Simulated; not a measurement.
BeO:
```
BeO
1.0
    2.68559     0.00000     0.00000
   -1.34280     2.32579     0.00000
    0.00000     0.00000     4.35919
Be O
2 2
Direct
  0.33333   0.66667   0.99982
  0.66667   0.33333   0.49982
  0.33333   0.66667   0.37768
  0.66667   0.33333   0.87768
```

This is the HSE06-relaxed structure.

Question: All from plane-wave PAW HSE06, unless another level is named. Give the band gap.

Answer: 9.64 eV (direct).

Question: What about the valence-band maximum?

Answer: at Γ.

Space group P6_3mc (wurtzite). Symmetry was held in the HSE06 relaxation. The hybrid was solved on a coarse mesh, the path and, where they were found, the r²SCAN edge points; its band edges are the extreme levels among these.

Potentials: the earlier of the program's two PAW sets. The files were generated under PBE; for other functionals the program regenerates the frozen cores, and for LDA and PBEsol the local potential too.
